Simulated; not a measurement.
Ca:
```yaml
crystal:
  lattice:
    - [0.00000, 2.72742, 2.72742]
    - [2.72742, 0.00000, 2.72742]
    - [2.72742, 2.72742, 0.00000]
  atoms:
    - { symbol: Ca, position: [0.00000, 0.00000, 0.00000] }
```

Relaxed with PBEsol. Special points in fractions of this cell's reciprocal vectors: Γ (0.000, 0.000, 0.000); X (0.500, 0.000, 0.500); U (0.625, 0.250, 0.625); K (0.375, 0.375, 0.750); L (0.500, 0.500, 0.500); W (0.500, 0.250, 0.750).

**Question.** List the band energies nearest the Fermi level at these points for PBEsol (plane waves, PAW).

**Answer.** In eV from the Fermi level; about four levels below and three above (degenerate sets whole), none deeper than 8.9 eV; points with the same levels are listed once.

```
k        below                above
-  -----------  -------------------
Γ        -4.10       2.38 2.38 2.38
X        -0.50       0.54 1.03 4.22
U            –       0.01 0.39 0.86
L  -1.02 -0.13  2.26 2.26 4.23 4.23
W            –       0.18 0.70 0.70
```

Space group Fm-3m (fcc (Cu type)). The cell was relaxed with PBEsol under the symmetry of its start.

Potentials: the earlier of the program's two PAW sets. The files were generated under PBE; for other functionals the program regenerates the frozen cores, and for LDA and PBEsol the local potential too.
